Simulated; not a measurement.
GaN: tetragonal, a = 5.4681 Å, b = 5.4681 Å, c = 3.1825 Å, α = 90.00°, β = 90.00°, γ = 90.00°.

**Question.** Compute d for (221) and (1 3 -2) and their interplanar angle.

**Answer.** d(221) = 1.652 Å, d(1 3 -2) = 1.171 Å, angle between normals 82.2°; both lie in the zone [-7 5 4].

**Question.** Compute d for (3 -2 -1) and (2 3 -1) and their interplanar angle.

**Answer.** d(3 -2 -1) = 1.369 Å, d(2 3 -1) = 1.369 Å, angle between normals 79.3°; both lie in the zone [5 1 13].

**Question.** Give the spacings of the planes (121) and (-2 2 3) and the angle between them.

**Answer.** d(121) = 1.939 Å, d(-2 2 3) = 0.930 Å, angle between normals 49.1°; both lie in the zone [4 -5 6].

The structure was relaxed: r2SCAN, not spin-polarised, no dispersion term. This is a model phase: the elements were set into a structure type, and it need not exist. Worked out with spglib and pymatgen to 0.01 Å.
